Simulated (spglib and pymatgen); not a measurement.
Space group P6₃mc (No. 186); a = b = 3.994 Å, c = 6.586 Å, α = β = 90.00°, γ = 120.00°

```json
[
 {"atom": "Ga", "site": "2b", "symmetry": "3m.", "x": "0.3333", "y": "0.6667", "z": "0.0000"},
 {"atom": "As", "site": "2b", "symmetry": "3m.", "x": "0.3333", "y": "0.6667", "z": "0.3740"}
]
```

### Question
List all atoms of the conventional cell.

### Answer
4 atoms, in fractional coordinates:

```json
[
 {"atom": "Ga", "x": "0.3333", "y": "0.6667", "z": "0.0000"},
 {"atom": "Ga", "x": "0.6667", "y": "0.3333", "z": "0.5000"},
 {"atom": "As", "x": "0.3333", "y": "0.6667", "z": "0.3740"},
 {"atom": "As", "x": "0.6667", "y": "0.3333", "z": "0.8740"}
]
```

The structure is the DFT-relaxed one (GGA, GGA+U or r2SCAN) of Materials Project entry mp-8883. (spglib and pymatgen; tolerance 0.01 Å.)
